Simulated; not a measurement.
## Energy ranking of NaInSe structures

Level of theory: DFT PBE, scalar-relativistic, plane waves, PAW. Settings: cutoff 420 eV, Γ-centred meshes spaced at most about 0.3 Å⁻¹, and about 0.25 Å⁻¹ or finer for metals (2π included), Gaussian smearing. No spin polarisation.

Formation energies are uncorrected and refer to the elements' standard structures at the same level.

These are static total energies at zero pressure. Larger cells and other orderings weren't all tried, so the list isn't exhaustive. The reference form of Se is held partly by dispersion forces, which this level lacks.

Invented guesses were relaxed alike, and ends that match in structure were merged. ΔE counts from the first row. Coordination counts Se atoms around In and Na (those within 1.25 times the shortest such distance or 1.15 times the sum of covalent radii; the shortest distance is added where it is long for a bond). The ends were matched against large subsets of the Crystallography Open Database and the Materials Project, so a missing match doesn't prove that a structure is unreported.

| # | reached from | type and space group | atoms | Å³/atom | coordination | ΔE (meV/atom) | gap on mesh (eV) | in databases |
| --- | --- | --- | --- | --- | --- | --- | --- | --- |
| 1 | random cell | P4/mmm (No. 123) | 3 | 31.6 | Na 4, In 2 | 0 | 0.00 | no match |
| 2 | CaPPt type (P-6m2) | P-6m2 (No. 187) | 3 | 28.6 | Na 6 from 3.5 Å, In 3 | 62 | 0.00 | no match |
| 3 | random cell | P-6m2 (No. 187) | 3 | 42.7 | Na 6 from 4.2 Å, In 3 | 374 | 0.00 | no match |

The lowest: Space group P4/mmm (No. 123), tetragonal, a = 4.139 Å, c = 5.540 Å. Na is surrounded by 4 Se at 2.93 Å; In is surrounded by 2 Se at 2.77 Å; Se is surrounded by 2 In at 2.77 Å and 4 Na at 2.93 Å. Its energy over the elements is −0.47 eV/atom. Whether it is stable depends on the other phases of the system, which aren't compared here. An observed structure of this formula, if there is one, may be missing.

Space group P4/mmm (No. 123). a = 4.139 Å, b = 4.139 Å, c = 5.540 Å, α = 90.00°, β = 90.00°, γ = 90.00°
```tsv
atom	site	symmetry	x	y	z
Na	1b	4/mmm	0.0000	0.0000	0.5000
In	1c	4/mmm	0.5000	0.5000	0.0000
Se	1d	4/mmm	0.5000	0.5000	0.5000
```

The second: Space group P-6m2 (No. 187), hexagonal, a = 4.954 Å, c = 4.043 Å. Around Na lie 6 Se at 3.50 Å, 6 In at 3.50 Å and 2 Na at 4.04 Å; In has 3 Se at 2.86 Å and 6 Na at 3.50 Å; around Se lie 3 In at 2.86 Å and 6 Na at 3.50 Å. Counting Se atoms around In and Na, the first has Na 4, In 2 and the second has Na 6 from 3.5 Å, In 3. Cells relaxed within their symmetry can be saddle points. Some candidate types were left out of the draw beforehand, so a known form may be missing.
